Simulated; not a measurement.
Values for one crystal, relaxed and computed with an electronic-structure code at the PBEsol level (PAW); other levels are named.

| Item | Result |
|---|---|
| Volume per atom | 21.29 Å³ |
| Band gap | 0.27 eV (indirect) |
| Smallest direct gap on the standard path | 0.48 eV |
| Debye temperature from the elastic constants | 449 K |
| Hill bulk and shear moduli | 81.3 and 56.2 GPa |
| Hole effective mass | 0.058, 0.23, 2.0 mₑ (principal values) |
| Highest zone-centre frequency (without LO–TO term) | 480 cm⁻¹ |

Q: Which compound is it?
A. MgO, CsCl type
B. SiGe, Pmma (Si on 2e, Ge on 2f)
C. CaF2, P6_3/mmc (Ca on 2c, F on 4f)
D. SrZrO3, R3c (Sr on 6a, Zr on 6a, O on 18b)

A: B, SiGe, Pmma (Si on 2e, Ge on 2f)

The start of the workflow was typed in or built on a structure type; neither database checked (COD, Materials Project) lists it. Whether it is the stable phase at ambient conditions was not checked. The PBEsol relaxation kept the symmetry of its start; of distortions, only those at the zone centre were tested. Spin–orbit coupling is left out wherever it is not named.

Potentials: the earlier of the program's two PAW sets. The files were generated under PBE; for other functionals the program regenerates the frozen cores, and for LDA and PBEsol the local potential too.
